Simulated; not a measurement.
The relaxed structure here is a generated cell of BAs: the first start was made by placing the elements on the sites of a structure type, and the end was not matched to a known phase here, so it may be hypothetical. Known forms of BAs include space group No. 216.

The end point of a relaxation of BAs. Space group I2₁3 (No. 199). The numbers are results of PBE (plane waves to 420 eV, PAW, scalar-relativistic), not measurements.

```cif
data_As8B8
_chemical_formula_sum 'B8 As8'
_space_group_name_H-M_alt 'I213'
_space_group_IT_number 199
_space_group_name_Hall 'I 2b 2c 3'
_cell_length_a 6.09866
_cell_length_b 6.09866
_cell_length_c 6.09866
_cell_angle_alpha 90.000
_cell_angle_beta 90.000
_cell_angle_gamma 90.000
loop_
_atom_site_label
_atom_site_type_symbol
_atom_site_symmetry_multiplicity
_atom_site_Wyckoff_symbol
_atom_site_fract_x
_atom_site_fract_y
_atom_site_fract_z
_atom_site_occupancy
B1 B 8 a 0.37433 0.37433 0.37433 1
As1 As 8 a 0.18863 0.18863 0.18863 1
```
(The calculation used a cell of 8 atoms; values per cell refer to that cell.)

| Item | Result |
|---|---|
| Volume per atom | 14.18 Å³ |
| Band gap | no gap (metallic) |
| Density of states at the Fermi level | about 0.10 states/eV/atom (0.05 eV Fermi–Dirac broadening, 11×11×11 k-mesh) |
| Shortest distances | As–B 1.96 Å; B–B 2.16 Å; As–As 2.42 Å |
| k-mesh | 11×11×11 |

Band energies at high-symmetry points (eV from the Fermi level; labels of this space group; no spin-orbit coupling), from −5 eV up to 2.7 eV:

```
point                                                             energies
-----  -------------------------------------------------------------------
Γ                       -3.98 -3.98 -3.98 -1.42 -0.90 -0.90 0.98 0.98 0.98
H               -2.24 -2.24 -2.24 -0.12 0.26 0.26 0.26 1.17 2.55 2.55 2.55
N            -4.82 -4.04 -3.51 -2.73 -2.18 -1.66 -0.75 0.35 0.58 1.67 2.21
P      -4.89 -4.89 -4.35 -4.35 -3.83 -3.83 -2.76 -2.76 2.21 2.21 2.36 2.36
```

No spin polarisation in the result.

The run could not lose the symmetry of its start: the end is stationary, and may be a saddle point rather than a minimum.
